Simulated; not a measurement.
Consider the following.

C:
```yaml
crystal:
  lattice:
    - [4.43556, 0.00000, 0.00000]
    - [-2.21778, 3.84131, 0.00000]
    - [0.00000, 0.00000, 2.51946]
  atoms:
    - { symbol: C, position: [0.44797, 0.89595, 0.25000] }
    - { symbol: C, position: [0.10405, 0.55203, 0.25000] }
    - { symbol: C, position: [0.44797, 0.55203, 0.25000] }
    - { symbol: C, position: [0.55203, 0.10405, 0.75000] }
    - { symbol: C, position: [0.89595, 0.44797, 0.75000] }
    - { symbol: C, position: [0.55203, 0.44797, 0.75000] }
```

This is the PBEsol-relaxed structure. x, y and z are the axes in which the lattice vectors are written.

Question: All from PBEsol (plane waves, PAW), unless another level is named. Predict the Poisson's ratio.

Answer: 0.16.

Question: Predict the elastic constants (relaxed ions, GPa).

Answer: C11 = 590, C12 = 209, C13 = 94.9, C33 = 1050, C44 = 363.

Space group P6_3/mmc. The start of the workflow was typed in or built on a structure type. Its sites differ from those of the usual phase in this space group: another stacking or structure type. The PBEsol relaxation kept the symmetry of its start; phonons on a q-mesh show no instability.

Potentials: the earlier of the program's two PAW sets. The files were generated under PBE; for other functionals the program regenerates the frozen cores, and for LDA and PBEsol the local potential too.
